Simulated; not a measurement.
A model phase of GaN is tetragonal.

Simulated powder pattern, Cu Kα, λ = 1.54184 Å (kinematic, ideal powder, no thermal factors, no anomalous dispersion; the 18 strongest lines at most, above 1 %, up to 2θ = 90°):

```csv
2θ (°),I/Imax (%)
23.00,18
32.55,81
32.76,87
36.57,100
36.75,75
46.85,22
47.00,12
52.95,18
55.62,18
57.96,19
58.34,70
68.19,18
68.54,33
70.62,23
71.08,18
73.47,16
82.35,8.8
84.98,16
```

Task: Index the lines and give the lattice centring and cell parameters.

Result: Centring P, a = b = 5.4681 Å, c = 3.1825 Å, α = β = γ = 90.00°. Lines: 23.00° (110), 32.55° (101), 32.76° (200), 36.57° (111), 36.75° (210), 46.85° (211), 47.00° (220), 52.95° (310), 55.62° (221), 57.96° (002), 58.34° (301), 68.19° (202), 68.54° (321), 70.62° (212), 71.08° (410), 73.47° (330), 82.35° (312), 84.98° (421). The structure behind the pattern has space group P4₂/mnm (No. 136); the lines alone need not fix it.

Cell and atoms are relaxed ones (r2SCAN, not spin-polarised, no dispersion term). These elements were put into this structure type; it need not be a real phase. Worked out with spglib and pymatgen to 0.01 Å.
